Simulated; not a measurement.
**Field gradients of BaCl2O8 from run to run**

Cell of run 1: a structure deposited in the COD, atoms as given.

Space group Fddd:1 (No. 70); a = 7.2857, b = 11.6880, c = 14.3040 Å.

```
site  Wyckoff  site symmetry       x       y       z
  Ba       8b            222  0.5000  0.5000  0.5000
  Cl      16f            .2.  0.5000  0.8037  0.5000
  O7      32h              1  0.4675  0.7283  0.4221
 O15      32h              1  0.8443  0.3766  0.5162
```

One atom of each set is listed; the run and its k-mesh use a cell of 22 atoms with edges of 9.24, 8.03, 6.89 Å.

Relaxed positions (PBE, cell held):

Ba (0.5000, 0.5000, 0.5000)
Cl (0.5000, 0.8036, 0.5000)
O7 (0.4632, 0.7275, 0.4195)
O15 (0.8419, 0.3740, 0.5194)

All runs are DFT with the program (plane waves and PAW, scalar-relativistic unless spin–orbit coupling is named, Γ-centred meshes, Fermi–Dirac smearing where given) in this cell.

Run 1: PBE, atoms as given; 420 eV, 4×4×4 k-points, smearing 0.02 eV.
Run 2: PBE, atoms relaxed; 420 eV, 4×4×4 k-points, smearing 0.02 eV.
Run 3: r2SCAN, at the relaxed atoms; 500 eV, 4×4×4 k-points, smearing 0.02 eV.
Run 4: PBE with spin–orbit coupling, at the relaxed atoms; 420 eV, 4×4×4 k-points, smearing 0.02 eV.

Task: What does each run give, and what moves the gradients most?

Result: 

```tsv
run	Ba V_zz (η)	O7 V_zz (η)	O15 V_zz (η)
1	2.50 (0.83)	18.37 (0.05)	18.90 (0.11)
2	-1.29 (0.46)	19.91 (0.10)	19.12 (0.06)
3	-1.35 (0.51)	20.8 (0.10)	19.91 (0.06)
4	-1.30 (0.47)	19.91 (0.10)	19.12 (0.06)
```

V_zz in 10²¹ V/m²; 3 of the 4 sets of like atoms are followed. Against run 1, the gradient tensors on these sites move by at most 2.16 in run 2 (O7), 2.84 in run 3 (O7), 2.16 in run 4 (O7). Taken one at a time, the positions of the atoms (as given or relaxed) move the tensors on these sites by up to 2.16 (largest principal value of the change, on O7), the functional (r2SCAN with its higher cutoff) by 0.89 (O7), spin–orbit coupling by 0.01. On some sites the largest principal value moves to another axis from run to run, and the sign of V_zz can flip with it.

In runs 1, 3 the atoms aren't at the calculated equilibrium (largest force 1.9, 0.76 eV/Å). The cell isn't the equilibrium one in run 1 (calculated pressure 7 GPa, with larger principal stresses), and the entry's cell may itself be off.

Time and hardware: 4 timed runs behind this (inputs of 22 atoms) took 48 s to 6.8 min of wall time each, on 2 threads of Intel Xeon at 2.5 GHz (Skylake/Cascade Lake). Launch command: `dft run input.yaml --threads 2 --pin off --max-ram 5120MiB --backend cpu --events-out ev --progress --plain --runs-dir out`. The hosts were shared, and the program was a development build.
